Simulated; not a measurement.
BaMgF4 in space group Cmc2_1 (No. 36; Pearson symbol oS24) at seven volumes, r²SCAN in a plane-wave PAW code, shape and atoms relaxed at each. One row is withheld.

```
V (Å³/atom)  P (GPa)  gap on the k-mesh (eV)
-----------  -------  ----------------------
13.195          5.79                    8.56
13.630          3.74                    8.38
14.065          1.81                    8.20
14.500          0.00                    8.00
14.935         -1.64                    7.78
15.370             ?                       ?
15.805         -4.38                    7.42
```

Task: Fit the shown pressures and predict the withheld one.

Result: Third-order Birch–Murnaghan: P = (3/2)B₀(x^(7/2) − x^(5/2))[1 + (3/4)(B′ − 4)(x − 1)] with x = (V₀/V)^(2/3). Least squares on the six rows gives V₀ = 14.504 Å³/atom, B₀ = 56.23 GPa, B′ = 2.04. At V = 15.370, x = 0.9621 and P = -3.07 GPa. The run itself gave -3.10 GPa.

Task: Do the same for the gap.

Result: A parabola in y = ln(V/V₀) gives E_g = 7.99 + (-6.4)y + (-4)y² eV; at y = 0.0580 that is 7.61 eV. The run gave 7.59 eV.

The workflow started from a Materials Project entry (that database holds measured and hypothetical structures alike); the Crystallography Open Database files this formula in space group No. 36, but the cells were not matched. Whether it is the stable phase at ambient conditions was not checked. The cell was relaxed with r²SCAN under the symmetry of its start; its stability against distortions is not shown here. Scalar-relativistic: spin–orbit coupling is off unless named, which matters more the heavier the elements.

Potentials: the earlier of the program's two PAW sets. The files were generated under PBE; for other functionals the program regenerates the frozen cores, and for LDA and PBEsol the local potential too.
